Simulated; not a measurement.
NiO (nearly rock salt), relaxed with r²SCAN (plane waves, PAW): a = b = 2.9477 Å, c = 7.1896 Å, α = β = 90.00°, γ = 120.00°.

gap (eV): 2.37
ΔH_f (eV/atom): -1.15
B₀ by P(V) fit (GPa): 217
electron conductivity mass (mₑ): 1.1
spin order and moments (μB): antiferromagnetic; net 0.00 per atom; largest site about 1.5

Problem. The same phase is relaxed and computed with PBE in the same code. What are the cell and these values now?

Solution. a = b = 2.9709 Å, c = 7.2292 Å, α = β = 90.00°, γ = 120.00°.

- gap (eV) = 0.94
- ΔH_f (eV/atom) = -0.61
- B₀ by P(V) fit (GPa) = 193
- electron conductivity mass (mₑ) = 0.95
- spin order and moments (μB) = antiferromagnetic; net 0.00 per atom; largest site about 1.3

Spin orders computed, not proven ground states: NiO, nearly rock salt with r²SCAN antiferromagnetic; NiO, nearly rock salt with PBE antiferromagnetic. All cells were relaxed under the symmetry of their starts (and spin orders); stability against distortions was not tested throughout. No Hubbard U is applied.

Potentials: the later of the program's two PAW sets.

The program is a plane-wave DFT code.

Formation energies count from the lowest solids of the elements computed at the same level, not from gases.
